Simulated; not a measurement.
## Is this BiSe₄ stable against decomposition?

All numbers below come from DFT PBE, scalar-relativistic, plane waves, PAW. All cells share a 420 eV cutoff and Γ-centred k meshes spaced about 0.3 Å⁻¹ or finer (0.25 for metals, 2π included). No spin polarisation.

Energies over the elements count from the elements' standard structures at the same level, with no fitted energy shifts.

These are static total energies at zero pressure. No dispersion correction is applied, so the spacing and binding between layers, chains or molecules are poorly described (Bi2Se3 R-3m). These runs have no spin–orbit coupling, which can matter for Bi. The reference form of Se is held partly by dispersion forces, which this level lacks.

The competitors are the elements and 7 reference phases of this chemical system (from databases or known types: Bi2Se, Bi2Se3, Bi3Se4, Bi4Se3, Bi8Se9, BiSe, BiSe2), relaxed at the same level; other known phases may be missing.

The candidate was reached from: a cell proposed by chemical analogy.

```
Bi Se
1.0
     6.02968    0.00000    0.00000
     0.00000    6.02968    0.00000
     0.00000    0.00000    7.82034
Bi Se
2 8
Direct
  0.00000 0.00000 0.75000
  0.00000 0.00000 0.25000
  0.14717 0.63026 0.50000
  0.63026 0.85283 0.50000
  0.14717 0.36974 0.00000
  0.63026 0.14717 0.00000
  0.85283 0.36974 0.50000
  0.36974 0.85283 0.00000
  0.85283 0.63026 0.00000
  0.36974 0.14717 0.50000
```

Q: Where does it stand against these competitors?

A: Not stable. Its formation energy is -0.079 eV/atom. The lowest competing mixture at this composition is this:

```csv
phase,space group,source,share of atoms,ΔE_f (eV/atom)
Se,-,element,0.5000,0.000
Bi2Se3,R-3m (No. 166),Materials Project,0.5000,-0.392
```

The mixture lies at -0.196 eV/atom, and the candidate lies 117 meV/atom above it. The candidate matches no cell in the subsets of the Crystallography Open Database and the Materials Project at hand. It is metastable at best. Phonons aren't part of this comparison. It holds Se–Se pairs (shortest 2.37 Å).
